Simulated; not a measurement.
CaS:
```
CELL_PARAMETERS angstrom
      3.94972     0.00000     0.00000
      0.00000     3.94972     0.00000
      0.00000     0.00000    32.00000
ATOMIC_POSITIONS crystal
  Ca 0.00000 0.50000 0.45808
  S  0.50000 0.00000 0.45359
  S  0.00000 0.50000 0.54641
  Ca 0.50000 0.00000 0.54192
```
The layer is periodic in x and y and isolated along z.

Relaxed with PBE. Special points in fractions of this cell's reciprocal vectors: M (0.500, 0.500, 0.000); Γ (0.000, 0.000, 0.000); X (0.000, 0.500, 0.000).

Q: List the band energies nearest the valence-band maximum at these points for plane-wave PAW PBE.

A: In eV from the valence-band maximum; about four levels below and three above (degenerate sets whole), none deeper than 8.9 eV; … stands for higher levels left out; points with the same levels are listed once.

| k | below | above |
|---|---|---|
| M | -1.15 -1.15 -0.59 -0.59 | 3.14 3.14 … |
| Γ | -0.31 -0.31 0.00 0.00 | 2.66 3.33 3.64 |
| X | -0.93 -0.93 -0.93 -0.93 | 4.54 4.54 … |

Space group P4/nmm (square). The layer was typed in or built on a layer type; whether it exists free-standing was not checked. The cell was relaxed with PBE under the symmetry of its start; whether a distortion lowers the energy is not shown.

Potentials: the later of the program's two PAW sets.
